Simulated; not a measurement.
Input and command of a calculation (plane waves; scalar-relativistic PAW potentials unless the input names others):

```yaml
crystal:
  lattice:
    - [2.865190121, 0.0, 0.0]
    - [-1.4325950605, 2.4813274315, 0.0]
    - [0.0, 0.0, 26.1858670206]
  atoms:
    - { symbol: Au, position: [0.3333333333, 0.6666666667, 0.3246025803] }
    - { symbol: Au, position: [0.6666666667, 0.3333333333, 0.4160751675] }
    - { symbol: Au, position: [0.336916561, 0.663083439, 0.5069480749] }
    - { symbol: Au, position: [0.6707905025, 0.3292094975, 0.5971666967] }
    - { symbol: "N", position: [0.0042433831, -0.0042433831, 0.6430110453] }
basis:
  ecutwfc: 420
kpoints:
  mp_grid: { grid: [12, 12, 1] }
hamiltonian:
  xc: pbesol
scf:
  occupations: { method: gaussian, width: 0.1 }
  lower_state_search: standard
output:
  forces: true
  eigenvalues: true
efield:
  axis: 3
  dipole_correction: true
  ramp_width: 0.04
```

```bash
dft run input.yaml --threads 2 --pin off --max-ram 5120MiB --backend cpu --events-out ev --progress --plain --runs-dir out
```

Abridged log:
```
Pseudopotentials: kind: paw
Pseudopotential: Au, paw, valence charge 19, recommended cutoff 420 eV (normal)
Pseudopotential: N, paw, valence charge 5, recommended cutoff 420 eV (normal)
Functional definition: PBEsol
Crystal: 5 atoms, lattice volume = 186.168 Å³
Basis set: ecut = 420 eV, 3651 PW (Γ), exchange–correlation on 40×40×360 points (8 copies of the dense FFT grid, shifted against one another)
Bands: 49, of which v1, the nominal top of the filled ones, is band 41 counted from 1 (40 counted from 0)
Symmetry: 2 space group operations
Space group: Cm (ITA 8), of the structure as read, at distance tolerance 5.7e-5 Å
k-points: 43 of 144 (time reversal used)
Initial density: superposition of atomic densities (neutral atoms: chi_scale 0, normalization atom), corrected by the library's trained network
Initial wavefunctions: pseudopotential atomic-orbital guess
Functional: x = pbesol(κ = 0.804, μ = 0.12345679), c = pbesol(β = 0.046)
SCF iter   1: F=—  HF=-52402.695363 eV  |F-HF|=—  |Δ(HF+E_count)|=         —  Δρ=1.57e-2  dr2=7.36e0  ethr=1.77e-3  p=-0.073 e·Å  D=-7.08e-2 V/Å  ΔV_dip=1.85 eV  dr2_dipole=3.42e0  V_vac-E_F(+/−)=6.54/4.68 eV  ⟨swp⟩=11.1  Hψ=10507  notcnv=0  defer=35
efield: sawtooth ramp at fractional position 0.9638 (placed from the atoms, in the widest stretch of the axis that holds none; the zero of the levels goes with the place), width 0.0400; the density the first Hamiltonian is built on has a dipole p = -0.073 e·Å; the dipole correction subtracts the counter field D = -7.08e-2 V/Å, which shifts the + side's vacuum level by +1.85 eV against the − side's; the planar-averaged density in the ramp window peaks in size at 2.8e-5 e/Å³
SCF iter   2: F=—  HF=-52403.056219 eV  |F-HF|=—  |Δ(HF+E_count)|=   3.61e-1  Δρ=3.22e-2  dr2=2.64e1  ethr=1.77e-3  p=0.025 e·Å  D=2.44e-2 V/Å  ΔV_dip=-0.64 eV  dr2_dipole=1.22e1  V_vac-E_F(+/−)=6.25/6.89 eV  ⟨swp⟩=3.5  Hψ=3665  notcnv=0  defer=142  recentre
SCF iter   3: F=—  HF=-52402.475387 eV  |F-HF|=—  |Δ(HF+E_count)|=   5.81e-1  Δρ=8.12e-3  dr2=1.58e0  ethr=1.77e-3  p=-0.045 e·Å  D=-4.41e-2 V/Å  ΔV_dip=1.15 eV  dr2_dipole=6.83e-1  V_vac-E_F(+/−)=6.32/5.16 eV  ⟨swp⟩=3.3  Hψ=3304  notcnv=0  defer=66
SCF iter   4: F=—  HF=-52402.436388 eV  |F-HF|=—  |Δ(HF+E_count)|=   3.90e-2  Δρ=1.18e-3  dr2=4.12e-3  ethr=1.77e-3  p=-0.036 e·Å  D=-3.54e-2 V/Å  ΔV_dip=0.93 eV  dr2_dipole=1.76e-5  V_vac-E_F(+/−)=6.36/5.43 eV  ⟨swp⟩=1.4  Hψ=2482  notcnv=0  defer=77
SCF iter   5: F=—  HF=-52402.435238 eV  |F-HF|=—  |Δ(HF+E_count)|=   1.15e-3  Δρ=5.17e-4  dr2=1.09e-3  ethr=5.09e-6  p=-0.037 e·Å  D=-3.61e-2 V/Å  ΔV_dip=0.95 eV  dr2_dipole=1.26e-6  V_vac-E_F(+/−)=6.36/5.42 eV  ⟨swp⟩=2.1  Hψ=3081  notcnv=0  defer=85
SCF iter   6: F=—  HF=-52402.435209 eV  |F-HF|=—  |Δ(HF+E_count)|=   2.96e-5  Δρ=4.36e-4  dr2=3.69e-3  ethr=1.34e-6  p=-0.039 e·Å  D=-3.84e-2 V/Å  ΔV_dip=1.01 eV  dr2_dipole=1.34e-3  V_vac-E_F(+/−)=6.38/5.37 eV  ⟨swp⟩=2.1  Hψ=3102  notcnv=0  defer=85  recentre
SCF iter   7: F=—  HF=-52402.435143 eV  |F-HF|=—  |Δ(HF+E_count)|=   6.62e-5  Δρ=8.88e-5  dr2=7.51e-5  ethr=1.34e-6  p=-0.039 e·Å  D=-3.83e-2 V/Å  ΔV_dip=1.00 eV  dr2_dipole=1.89e-5  V_vac-E_F(+/−)=6.38/5.38 eV  ⟨swp⟩=1.0  Hψ=2018  notcnv=0  defer=85
SCF iter   8: F=—  HF=-52402.435214 eV  |F-HF|=—  |Δ(HF+E_count)|=   7.18e-5  Δρ=5.58e-5  dr2=2.63e-5  ethr=9.28e-8  p=-0.040 e·Å  D=-3.85e-2 V/Å  ΔV_dip=1.01 eV  dr2_dipole=1.01e-5  V_vac-E_F(+/−)=6.38/5.37 eV  ⟨swp⟩=2.1  Hψ=2962  notcnv=0  defer=85
SCF iter   9: F=—  HF=-52402.435214 eV  |F-HF|=—  |Δ(HF+E_count)|=   2.97e-7  Δρ=1.80e-5  dr2=8.11e-6  ethr=3.25e-8  p=-0.040 e·Å  D=-3.86e-2 V/Å  ΔV_dip=1.01 eV  dr2_dipole=4.23e-6  V_vac-E_F(+/−)=6.38/5.37 eV  ⟨swp⟩=1.5  Hψ=2366  notcnv=0  defer=85
SCF iter  10: F=—  HF=-52402.435214 eV  |F-HF|=—  |Δ(HF+E_count)|=   3.11e-7  Δρ=8.95e-6  dr2=1.54e-6  ethr=1.00e-8  p=-0.040 e·Å  D=-3.87e-2 V/Å  ΔV_dip=1.01 eV  dr2_dipole=4.19e-7  V_vac-E_F(+/−)=6.38/5.37 eV  ⟨swp⟩=1.2  Hψ=2126  notcnv=0  defer=85
SCF iter  11: F=-52402.435214 eV  HF=-52402.435214 eV  |F-HF|=8.39e-8  |Δ(HF+E_count)|=   3.17e-8  Δρ=3.42e-6  dr2=7.10e-8  ethr=1.23e-10  p=-0.040 e·Å  D=-3.87e-2 V/Å  ΔV_dip=1.01 eV  dr2_dipole=2.90e-8  V_vac-E_F(+/−)=6.38/5.37 eV  ⟨swp⟩=16.2  Hψ=11041  notcnv=0
SCF 1 converged in 11 iterations: F = -52402.435214 eV  dr2 = 7.10e-8
SCF converged after 11 iterations
Free energy (F): -52402.435214 eV
Harris-Foulkes:  -52402.435214 eV  (|F-HF|=8.39e-8)
Internal energy: -52402.419800 eV  (E = F + TS)
E sigma→0 (E₀):  -52402.427507 eV
Entropy (-TS):   -0.015415 eV (-3.083 meV/atom)
Fermi energy:    4.397843 eV
Dipole field:    D = -0.038924 V/Å  (p = -0.040046 e·Å, saw-weighted, corrected)
Work function:   Φ+ = 6.3849 eV   Φ− = 5.3657 eV
Levels:          The Fermi level and band energies are counted from a zero that moves with the ramp; work functions are not
--- Forces (eV/Å), atoms counted from 1 ---
  atom   1  Au     0.00053993    -0.00031173    -0.08563557
  atom   2  Au     0.00449476    -0.00259505     0.08553023
  atom   3  Au    -0.00194651     0.00112382    -0.00026570
  atom   4  Au    -0.00107403     0.00062009    -0.00058268
  atom   5  N     -0.00201379     0.00116266     0.00084580
```

Apart from outputs, empty bands and the relaxation, which only the reference makes, the input differs from a reference run on usual settings in scf.lower_state_search: not typed → "standard". The reference, at the same geometry, ended its own course with largest force 0.086 eV/Å, no gap on the mesh. This run converged in 11 SCF iterations with an energy at zero smearing within 0.01 meV/atom of the reference's, largest force 0.086 eV/Å, no gap on the mesh.

Time: 8.3 s on 2 threads of Intel(R) Xeon(R) 6975P-C (Granite Rapids), with other jobs on the host, peak memory 0.62 GiB.